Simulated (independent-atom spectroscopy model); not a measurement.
## X-ray reflectivity of W / Ag / TaN / GaAs

Simulated: specular X-ray reflectivity by Parratt recursion with Névot-Croce roughness and Henke factors; no beam divergence or background; θ is the grazing angle of incidence, not 2θ. Photon energy 8047.8 eV; layers from the top.

```tsv
layer	density (g/cm³)	thickness (nm)	roughness of its top (nm)
W	18.91	4.27	0.68
Ag	9.3	15.8	0.23
TaN	12.5	10.5	0.19
GaAs	5.32	substrate	0.72
```

```tsv
θ (°)	log₁₀ R
0.08	-0.01
0.11	-0.02
0.14	-0.02
0.17	-0.03
0.2	-0.03
0.23	-0.04
0.26	-0.05
0.29	-0.05
0.32	-0.06
0.35	-0.08
0.38	-0.10
0.41	-0.15
0.44	-0.30
0.47	-0.28
0.5	-0.43
0.53	-0.61
0.56	-0.56
0.59	-0.69
0.62	-0.84
0.65	-0.85
0.68	-0.95
0.71	-1.19
0.74	-1.31
0.77	-1.25
0.8	-1.32
0.83	-1.57
0.86	-1.87
0.89	-1.90
0.92	-1.92
0.95	-2.14
0.98	-2.46
1.01	-2.54
1.04	-2.55
1.07	-2.84
1.1	-3.76
1.13	-3.87
1.16	-3.29
1.19	-3.42
1.22	-4.33
1.25	-3.93
1.28	-3.37
1.31	-3.29
1.34	-3.37
1.37	-3.30
1.4	-3.14
1.43	-3.12
1.46	-3.28
1.49	-3.46
1.52	-3.36
1.55	-3.18
1.58	-3.14
1.61	-3.25
1.64	-3.44
1.67	-3.58
1.7	-3.59
1.73	-3.61
1.76	-3.70
1.79	-3.80
1.82	-3.81
1.85	-3.81
```

The reflectivity stays below one half from 0.5° on. Away from its ends the grid shows 6 minima deeper than 0.02 in log₁₀ R, and log₁₀ R is -3.8 at 1.85°.
